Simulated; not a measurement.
Fe3C:
```xyz
8
Lattice="4.5709 0.0000 0.0000 -2.2855 3.9586 0.0000 0.0000 0.0000 4.2412" Properties=species:S:1:pos:R:3 pbc="T T T"
Fe    -1.5551     2.6935     2.1206
Fe     1.4608     0.0000     0.0000
Fe     0.7304     1.2651     2.1206
Fe    -0.7304     1.2651     0.0000
Fe     3.1101     0.0000     2.1206
Fe     1.5551     2.6935     0.0000
C      2.2855     1.3195     3.1809
C      0.0000     2.6390     1.0603
```
The run started spin-polarised and ended ferromagnetic.

Relaxed with PBEsol. Special points in fractions of this cell's reciprocal vectors: Γ (0.000, 0.000, 0.000); M (0.500, 0.000, 0.000); K (0.333, 0.333, 0.000); A (0.000, 0.000, 0.500); L (0.500, 0.000, 0.500); H (0.333, 0.333, 0.500).

List the band energies nearest the Fermi level at these points for PBEsol (plane waves, PAW).

In eV from the Fermi level; about four levels below and three above (degenerate sets whole), none deeper than 8.9 eV; points with the same levels are listed once.

| k | below | above |
|---|---|---|
| Γ ↑ | -1.04 -0.90 -0.68 -0.68 | 0.45 0.45 1.75 |
| M ↑ | -0.88 -0.85 -0.63 -0.55 | 0.21 0.55 0.72 |
| K ↑ | -0.87 -0.67 -0.67 -0.65 | 1.16 1.25 1.25 |
| A ↑ | -0.98 -0.98 -0.95 -0.95 | 0.24 0.24 2.28 2.28 |
| L ↑ | -0.50 -0.50 -0.30 -0.30 | 2.66 2.66 4.52 4.52 |
| H ↑ | -0.55 -0.55 -0.26 -0.26 | 3.21 3.21 4.59 4.59 |
| Γ ↓ | -0.73 -0.73 -0.20 -0.20 | 0.19 0.19 0.81 |
| M ↓ | -1.42 -0.81 -0.80 -0.72 | 0.04 0.05 0.19 |
| K ↓ | -1.53 -0.82 -0.75 -0.75 | 0.40 0.40 0.43 |
| A ↓ | -1.32 -1.32 -0.95 -0.95 | 0.09 0.09 0.62 0.62 |
| L ↓ | -0.27 -0.27 -0.12 -0.12 | 0.33 0.33 0.85 0.85 |
| H ↓ | -0.34 -0.34 -0.03 -0.03 | 0.60 0.60 0.64 0.64 |

Space group P6_322. The workflow started from a Materials Project entry (that database holds measured and hypothetical structures alike); the Crystallography Open Database copy checked does not list it. COD files the formula under space group No. 62, so this cell is another polymorph or a model. Whether it is the stable phase at ambient conditions was not checked. The cell was relaxed with PBEsol under the symmetry of its start; whether a distortion lowers the energy is not shown. Spin order of the final state: ferromagnetic, chosen from 4 collinear starts compared on coarse meshes (ties went to the first, and starts can fall back to one state), not a proven ground state. Point labels follow the cell of the run.

Potentials: the earlier of the program's two PAW sets. The files were generated under PBE; for other functionals the program regenerates the frozen cores, and for LDA and PBEsol the local potential too.
